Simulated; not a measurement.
An unnamed-code run. Input:

Unnamed-code input:
```yaml
crystal:
  lattice:
    - [2.8928325034, 0.0, 0.0]
    - [0.0, 2.8928325034, 0.0]
    - [0.0, 0.0, 2.8928325034]
  atoms:
    - { symbol: Al, position: [0.5, 0.5, 0.5] }
    - { symbol: Ni, position: [0.0, 0.0, 0.0] }
kpoints:
  mp_grid: { grid: [14, 14, 14] }
  band_path:
    path:
      - [[0.0, 0.0, 0.0], [0.0, 0.5, 0.0], [0.5, 0.5, 0.0], [0.0, 0.0, 0.0], [0.5, 0.5, 0.5], [0.0, 0.5, 0.0]]  # Γ-X-M-Γ-R-X
      - [[0.5, 0.5, 0.5], [0.5, 0.5, 0.0]]  # R-M
    npoints: 18
basis: { xc_grid: 2 }
hamiltonian:
  xc: pbe
  pseudopotentials: { paw: { folder: ./paw }, kind: paw }
scf:
  n_extra_bands: 8
  convergence: { dr2_threshold: 0.0000000001 }
  occupations: { method: gaussian, width: 0.1 }
checkpoint: { write: metal.run }
output:
  forces: true
  stress: true
  eigenvalues: true
  cutoff_correction: 700 eV
  dos:
    e_range: [-15.0, 12.0]
    de: 0.05
    nscf_kmesh: { grid: [21, 21, 21] }
    projected: { site_lists: { cell: [Al, Ni] } }
```

Output (shortened):

```
Pseudopotentials: kind: paw
Pseudopotential: Al, paw, valence charge 3
Pseudopotential: Ni, paw, valence charge 18
Functional definition: PBE
Crystal: 2 atoms, lattice volume = 24.209 Å³
Basis set: ecut = 420 eV, 461 PW (Γ), exchange–correlation on 40×40×40 points (8 copies of the dense FFT grid, shifted against one another)
Bands: 19, of which v1, the nominal top of the filled ones, is band 11 counted from 1 (10 counted from 0)
Symmetry: 48 space group operations
Space group: Pm-3m (ITA 221), of the structure as read, at distance tolerance 2.9e-5 Å
k-points: 120 of 2744
Initial density: superposition of atomic densities (chi_scale 0.1, normalization cell, long waves kept (reshape's long-wave potential 0.00 eV rms))
Initial wavefunctions: pseudopotential atomic-orbital guess
Eigensolver: davidson
Functional: x = pbe(κ = 0.804, μ = 0.2195149727645171), c = pbe(β = 0.06672455060314922)
SCF iter   1: F=—  HF=-6378.962727 eV  |F-HF|=—  |Δ(HF+E_count)|=         —  Δρ=9.84e-2  dr2=2.12e0  ethr=3.10e-3  ⟨swp⟩=4.1  Hψ=9582  notcnv=0  defer=9
all-band conjugate gradients solve this SCF's bands
preconditioner: auto → none
SCF iter   2: F=—  HF=-6378.767786 eV  |F-HF|=—  |Δ(HF+E_count)|=   1.95e-1  Δρ=6.43e-2  dr2=1.05e0  ethr=3.10e-3  ⟨swp⟩=2.0  Hψ=3910  notcnv=0  defer=333
SCF iter   3: F=—  HF=-6378.562527 eV  |F-HF|=—  |Δ(HF+E_count)|=   2.05e-1  Δρ=2.79e-2  dr2=1.51e-1  ethr=3.10e-3  ⟨swp⟩=2.0  Hψ=2639  notcnv=0  defer=333
SCF iter   4: F=—  HF=-6378.538941 eV  |F-HF|=—  |Δ(HF+E_count)|=   2.36e-2  Δρ=4.32e-3  dr2=2.66e-3  ethr=7.21e-4  ⟨swp⟩=2.1  Hψ=3843  notcnv=0  defer=328
SCF iter   5: F=—  HF=-6378.539163 eV  |F-HF|=—  |Δ(HF+E_count)|=   2.23e-4  Δρ=8.14e-4  dr2=1.10e-4  ethr=1.27e-5  ⟨swp⟩=1.9  Hψ=2753  notcnv=0  defer=328
SCF iter   6: F=—  HF=-6378.539148 eV  |F-HF|=—  |Δ(HF+E_count)|=   1.49e-5  Δρ=1.79e-4  dr2=5.47e-6  ethr=5.23e-7  ⟨swp⟩=1.1  Hψ=1983  notcnv=0  defer=328
SCF iter   7: F=—  HF=-6378.539135 eV  |F-HF|=—  |Δ(HF+E_count)|=   1.32e-5  Δρ=1.26e-5  dr2=2.39e-8  ethr=2.61e-8  ⟨swp⟩=1.5  Hψ=2281  notcnv=0  defer=328
SCF iter   8: F=—  HF=-6378.539108 eV  |F-HF|=—  |Δ(HF+E_count)|=   2.72e-5  Δρ=1.05e-6  dr2=1.99e-10  ethr=1.14e-10  ⟨swp⟩=2.4  Hψ=2937  notcnv=0  defer=328
SCF iter   9: F=-6378.539108 eV  HF=-6378.539108 eV  |F-HF|=3.64e-12  |Δ(HF+E_count)|=  2.36e-11  Δρ=1.24e-7  dr2=2.79e-12  ethr=1.00e-12  ⟨swp⟩=8.5  Hψ=8533  notcnv=0
SCF 1 converged in 9 iterations: F = -6378.539108 eV  dr2 = 2.79e-12
NSCF: frozen V_eff on 110 k-points
NSCF: frozen V_eff on 286 k-points
SCF converged after 9 iterations
Free energy (F): -6378.539108 eV
Harris-Foulkes:  -6378.539108 eV  (|F-HF|=3.64e-12)
Internal energy: -6378.533937 eV  (E = F + TS)
E sigma→0 (E₀):  -6378.536522 eV
Entropy (-TS):   -0.005171 eV (-2.585 meV/atom)
Estimated correction to a cutoff of 700 eV: -0.004030 eV
Fermi energy:    13.638234 eV
--- Per-component energies (eV) ---
  E_band       = -342.178098
  E_kinetic    = 367.520258
  E_local      = -3762.494735  (includes V_loc(G=0)·N_el)
  E_nonlocal   = -108.298242
  E_hartree    = 1972.006999
  E_xc         = -152.230926
  E_vxc        = -177.032114  (∫ρ·V_xc dr)
  E_paw        = -2127.967024  (= ΣΔE_a)
  E_vpaw       = -605.888061  (= ΣTr[D̂ρ^β])
  E_aug_tail   = 0.000937  (compensation charges beyond the density's cutoff)
  E_ewald      = -2567.071203
  E_smearing   = -0.005171  (= −TS)
  E_closure    = 0.000000  (closes the sum)
  Σ components = -6378.539108   (vs F -6378.539108, Δ=0.00e0)
  [band-id]    e_kinetic+e_local+e_nonlocal+2·e_hartree+e_vxc+e_vpaw+e_augmentation_tail = -342.177959   (vs E_band -342.178098, Δ=1.39e-4)
--- Forces (eV/Å), atoms counted from 1 ---
  atom   1  Al     0.00000000     0.00000000     0.00000000
  atom   2  Ni     0.00000000     0.00000000     0.00000000
  max |Σ_I F_I| component: 0.0 eV/Å
--- Stress (GPa, compression-positive) ---
        0.000879       0.000000       0.000000
        0.000000       0.000879       0.000000
        0.000000       0.000000       0.000879
  P = ⅓ Tr σ = 0.0009 GPa (0.009 kbar)
  The stress holds the Pulay correction. Without it, at fixed plane waves, as pw.x and ABINIT print it: P = -0.0567 GPa
  The stress includes an estimate of the error left by incomplete SCF convergence (largest component -0.0001 GPa).
--- Band table (eV; the first three rows and the last of 120) ---
  k-point 0: bands = ["-89.6139", "-50.0191", "-50.0191", "-50.0191", "2.5959", "10.4908", "10.4908", "12.1599", "12.1599", "12.1599", "19.0913", "19.0913", "19.0913", "21.7116", "21.7116", "27.1581", "34.1804", "34.1804", "34.1804"]
  k-point 1: bands = ["-89.6138", "-50.0201", "-50.0190", "-50.0190", "2.6891", "10.4832", "10.5127", "12.1193", "12.1193", "12.1642", "18.1251", "19.2143", "19.2143", "21.7175", "22.5780", "27.4902", "33.1860", "33.1860", "34.1902"]
  k-point 2: bands = ["-89.6136", "-50.0232", "-50.0188", "-50.0188", "2.9674", "10.4359", "10.5748", "12.0097", "12.0097", "12.1763", "16.5426", "19.5718", "19.5718", "21.7350", "23.8110", "28.5510", "31.5065", "31.5065", "33.6158"]
  k-point 119: bands = ["-89.6099", "-50.0368", "-50.0368", "-50.0368", "9.6228", "9.6228", "9.6228", "12.7119", "12.7119", "15.6342", "15.6342", "15.6342", "17.2494", "18.0712", "18.0712", "18.0712", "21.1954", "40.3163", "40.3163"]
  band table: 19 of 19 bands, residual norms ≤ 1.0e-3 eV
```

Cost: roughly 8 core-seconds on shared cores.

The cell was relaxed with PBE under the symmetry of its start. The run is not spin-polarised.

Potentials: the earlier of the program's two PAW sets.

The unnamed code is a plane-wave DFT program.
